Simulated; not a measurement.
SnTePbSe:
```
SnTePbSe
1.0
    2.16975     1.25270     7.07786
   -2.16975     1.25270     7.07786
    0.00000    -2.50541     7.07786
Sn Te Pb Se
1 1 1 1
Direct
  0.49378   0.49378   0.49378
  0.24764   0.24764   0.24764
  0.00523   0.00523   0.00523
  0.75334   0.75334   0.75334
```

Relaxed with LDA. Special points in fractions of this cell's reciprocal vectors: Γ (0.000, 0.000, 0.000); T (0.500, 0.500, 0.500); H2 (0.812, 0.188, 0.500); H0 (0.500, -0.188, 0.188); L (0.500, 0.000, 0.000); S0 (0.344, -0.344, 0.000); S2 (0.656, 0.000, 0.344); F (0.500, 0.000, 0.500).

### Question
List the band energies nearest the valence-band maximum at these points for DFT-LDA with PAW potentials.

### Answer
In eV from the valence-band maximum; about four levels below and three above (degenerate sets whole), none deeper than 8.9 eV; points with the same levels are listed once.

```csv
k,below,above
Γ,-2.07 -1.37 -1.37 -0.02,0.23 0.93 0.93
T,-1.50 -1.50 -1.26 -0.90,1.73 2.06 2.06
H2,-3.41 -3.06 -1.92 -1.47,1.89 2.13 3.05
L,-3.30 -2.57 -2.54 -2.23,2.75 2.80 3.07
S0,-3.85 -2.80 -2.26 -0.81,1.05 2.71 2.86
F,-3.62 -1.67 -1.61 -0.01,0.15 0.96 0.97
```

Space group R3m. The workflow started from a Materials Project entry (that database holds measured and hypothetical structures alike); the Crystallography Open Database copy checked does not list it. With Sn and Pb taken as one species the cell has the higher symmetry R-3m, so it may be an ordered model of a mixed-site phase. Its standing as an ambient phase is unchecked. The cell was relaxed with LDA under the symmetry of its start; of distortions, only those at the zone centre were tested. Scalar-relativistic: spin–orbit coupling is off unless named, which matters more the heavier the elements.

Potentials: the later of the program's two PAW sets.
